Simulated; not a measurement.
TaS2:
Space group R3m, hexagonal axes (No. 160); a = 3.3407 Å, b = 3.3407 Å, c = 20.9592 Å, α = 90.00°, β = 90.00°, γ = 120.00°

```
atom  site  symmetry       x       y       z
----  ----  --------  ------  ------  ------
Ta      3a        3m  0.0000  0.0000  0.0000
S       3a        3m  0.0000  0.0000  0.2588
S       3a        3m  0.0000  0.0000  0.4079
```
(The calculation used a cell of 3 atoms; values per cell refer to that cell.)

Relaxed at zero pressure with the unnamed program at the PBE level (PAW).

The volume is lowered by 3 % and shape and atoms relax at that volume. What pressure results, and how do the axes share the change?

0.1 GPa; a -0.1 %, b -0.1 %, c -2.9 %; the energy rises by 0 meV/atom.

Give the new structure.


Space group R3m, hexagonal axes (No. 160); a = b = 3.3388 Å, c = 20.3537 Å, α = β = 90.00°, γ = 120.00°

```json
[
 {"atom": "Ta", "site": "3a", "symmetry": "3m", "x": "0.0000", "y": "0.0000", "z": "0.0000"},
 {"atom": "S", "site": "3a", "symmetry": "3m", "x": "0.0000", "y": "0.0000", "z": "0.7435"},
 {"atom": "S", "site": "3a", "symmetry": "3m", "x": "0.0000", "y": "0.0000", "z": "0.5899"}
]
```

The phase is kept; no other phase was compared at this pressure.

The cell is a constructed one: a structure type filled with these elements; the Crystallography Open Database copy checked does not list it. It is not the phase usual at ambient conditions (space group No. 164). The PBE relaxation kept the symmetry of its start; whether a distortion lowers the energy is not shown. No spin polarisation was allowed. The volume moved by 24 % from the start of the relaxation. A crystal of weakly bound layers computed without a dispersion correction: the cell and the soft elastic constants depend strongly on that. Scalar-relativistic: spin–orbit coupling is off unless named, which matters more the heavier the elements.

Potentials: the later of the program's two PAW sets.
